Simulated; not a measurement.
Consider the following.

Mg2H6Os:
```yaml
crystal:
  lattice:
    - [0.00000, 3.30922, 3.30922]
    - [3.30922, 0.00000, 3.30922]
    - [3.30922, 3.30922, 0.00000]
  atoms:
    - { symbol: Mg, position: [0.75000, 0.75000, 0.75000] }
    - { symbol: Mg, position: [0.25000, 0.25000, 0.25000] }
    - { symbol: H, position: [0.74436, 0.74436, 0.25564] }
    - { symbol: H, position: [0.25564, 0.25564, 0.74436] }
    - { symbol: H, position: [0.25564, 0.74436, 0.74436] }
    - { symbol: H, position: [0.74436, 0.25564, 0.25564] }
    - { symbol: H, position: [0.74436, 0.25564, 0.74436] }
    - { symbol: H, position: [0.25564, 0.74436, 0.25564] }
    - { symbol: Os, position: [0.00000, 0.00000, 0.00000] }
```

This is the PBEsol-relaxed structure.

Task: All from DFT-PBEsol with PAW potentials, unless another level is named. Predict the electronic dielectric constant ε∞ (DFPT).

Result: 5.26.

Task: And the Born charges (a third of the trace)?

Result: Mg +2.14, H -0.08, Os -3.82 e.

Space group Fm-3m. The first step of the workflow began from a Materials Project structure, measured or hypothetical; the Crystallography Open Database copy checked does not list it. Its standing as an ambient phase is unchecked. The PBEsol relaxation kept the symmetry of its start; whether a distortion lowers the energy is not shown. No spin polarisation was allowed. Spin–orbit coupling is left out wherever it is not named.

Potentials: the later of the program's two PAW sets.
